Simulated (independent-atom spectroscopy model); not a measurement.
# Angle-resolved photoemission from 2.1 nm PbS on Si

Calculated: angle-resolved photoelectron peak ratio of a uniform film on a substrate, with effective attenuation lengths from TPP-2M inelastic mean free paths (nominal band gaps) corrected for elastic scattering by the single-scattering albedo, Dirac-Hartree-Slater cross sections, magic-angle geometry in the dipole approximation. Angles are from the surface normal. Film PbS (6.76 g/cm³) on Si (2.33 g/cm³), photon energy 1486.7 eV, peaks Pb 4d5/2 (film) and Si 2s (substrate).

Attenuation lengths: 1.92 nm for the film peak in the film, 2.29 nm for the substrate peak in the film and 2.75 nm in the substrate.

The ratio is R = R∞·[1 − exp(−d/(L_f cos θ))]/exp(−d/(L_s cos θ)), with L_f and L_s the first two lengths and R∞ = 3.251 the ratio of the bulk signals, which holds the third.

```
emission angle (°)  film/substrate ratio
                 0                  5.42
                10                  5.54
                20                  5.94
                30                  6.73
                40                  8.19
                45                  9.37
                50                  11.1
                55                  13.7
```
